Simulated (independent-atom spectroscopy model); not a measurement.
**Electron backscattering and penetration of Sr₄In₂N**

Material: Sr₄In₂N, density 4.669 g/cm³ (from a DFT-relaxed cell). Monte Carlo simulation with 6000 electron tracks, free-atom Dirac elastic cross sections and the Joy-Luo stopping power; no straggling, secondaries or channelling.

Beam tilt 45° from the normal.

```csv
beam (keV),backscatter coefficient,mean exit energy / beam energy,depth holding 99 % of tracks (nm),median deposition depth (nm),radius holding 90 % of exits (nm)
5,0.45,0.74,210,57,120
10,0.46,0.75,620,170,360
15,0.46,0.77,1200,330,680
```

Run: 0.98 s of CPU time on 1 thread of Intel(R) Xeon(R) Processor @ 2.60GHz (shared host), peak memory 0.87 GiB.
